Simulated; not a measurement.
MoSe₂ (2H-MoS2 type, space group P6_3/mmc)

```
CELL_PARAMETERS angstrom
      3.30492     0.00000     0.00000
     -1.65246     2.86214     0.00000
      0.00000     0.00000    13.09141
ATOMIC_POSITIONS crystal
  Mo 0.33333 0.66667 0.25000
  Mo 0.66667 0.33333 0.75000
  Se 0.33333 0.66667 0.62343
  Se 0.66667 0.33333 0.12343
  Se 0.66667 0.33333 0.37657
  Se 0.33333 0.66667 0.87657
```

Equation-of-state scan: isotropic scaling of the cell above, V₀ being its volume. The atoms relax within the cell's symmetry.

These are r2SCAN+rVV10 (plane waves to 500 eV, PAW, scalar-relativistic) values and carry that method's errors. k mesh 11×11×3 (Γ-centred), Fermi-Dirac smearing 0.05 eV. Energies are smeared free energies. Compression counts positive. MoSe2 is run without spin polarisation. MoSe2 was relaxed with its symmetry unable to fall. The PAW data are the program's earlier set. The zero of ΔE is the relaxed starting cell.

```json
[
 {"V (Å³/cell)": "116.40", "P (GPa)": "4.36", "ΔE (kJ/mol of atoms)": "1.54"},
 {"V (Å³/cell)": "117.64", "P (GPa)": "3.54", "ΔE (kJ/mol of atoms)": "1.05"},
 {"V (Å³/cell)": "118.88", "P (GPa)": "2.75", "ΔE (kJ/mol of atoms)": "0.66"},
 {"V (Å³/cell)": "120.12", "P (GPa)": "2.00", "ΔE (kJ/mol of atoms)": "(withheld)"},
 {"V (Å³/cell)": "121.36", "P (GPa)": "1.32", "ΔE (kJ/mol of atoms)": "0.16"},
 {"V (Å³/cell)": "122.60", "P (GPa)": "0.63", "ΔE (kJ/mol of atoms)": "0.04"},
 {"V (Å³/cell)": "123.83", "P (GPa)": "0.00", "ΔE (kJ/mol of atoms)": "0.00"},
 {"V (Å³/cell)": "125.07", "P (GPa)": "-0.60", "ΔE (kJ/mol of atoms)": "0.04"},
 {"V (Å³/cell)": "126.31", "P (GPa)": "-1.15", "ΔE (kJ/mol of atoms)": "0.15"},
 {"V (Å³/cell)": "127.55", "P (GPa)": "-1.71", "ΔE (kJ/mol of atoms)": "0.33"},
 {"V (Å³/cell)": "128.79", "P (GPa)": "-2.23", "ΔE (kJ/mol of atoms)": "(withheld)"},
 {"V (Å³/cell)": "130.03", "P (GPa)": "-2.71", "ΔE (kJ/mol of atoms)": "0.88"},
 {"V (Å³/cell)": "131.26", "P (GPa)": "-3.18", "ΔE (kJ/mol of atoms)": "(withheld)"}
]
```

Task: Some entries are withheld; supply them.

Result: 
- 120.12, ΔE (kJ/mol of atoms): 0.36
- 128.79, ΔE (kJ/mol of atoms): 0.57
- 131.26, ΔE (kJ/mol of atoms): 1.25

(A scan under strain: stresses follow from slopes of the energy per volume, elastic moduli from its curvatures.)
